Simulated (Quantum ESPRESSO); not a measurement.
```
MgRbF3
1.0
    4.07721     0.00000     0.00000
    0.00000     4.07721     0.00000
    0.00000     0.00000     4.01636
Rb Mg F
1 1 3
Direct
  0.00000   0.00000   0.00000
  0.50000   0.50000   0.50000
  0.00000   0.50000   0.50000
  0.50000   0.00000   0.50000
  0.50000   0.50000   0.00000
```
The cell was made here from a computed Materials Project entry: strained by -1 % along the cube axis and by +0.5 % across it, atoms relaxed (PBE without dispersion, pw.x of a modified build of Quantum ESPRESSO, symmetry kept). The parent is RbMgF3 in Pm-3m; whether this form has been observed was not checked. Stability against distortions was not tested.

A lattice sum over point charges, one formal value an element (Rb +1, Mg +2, F -1), with no Sternheimer factor, costs far less than a self-consistent run. Taken along the main axis of each site's self-consistent tensor, it gives:

```json
[
 {"site": "Mg (atom 2)", "V along that axis, point charges (a.u.)": "-0.003"},
 {"site": "F1 (atoms 3, 4)", "V along that axis, point charges (a.u.)": "0.093"},
 {"site": "F2 (atom 5)", "V along that axis, point charges (a.u.)": "0.100"}
]
```

**Question.** How do the values of the PAW reconstruction of the field gradient on a scalar-relativistic PBE ground state (Quantum ESPRESSO, JTH datasets) compare?

**Answer.** 
| site | Vzz, PAW (a.u.) | PAW over point charges |
|---|---|---|
| Mg | -0.037 | 11 |
| F1 | 0.571 | 6.2 |
| F2 | 0.557 | 5.6 |
  Cores are frozen. Against all-electron runs on small test molecules, this scheme's |Vzz| missed by −6 to +4 % (−29 % in KF) on F. Mg had no test against all-electron runs.
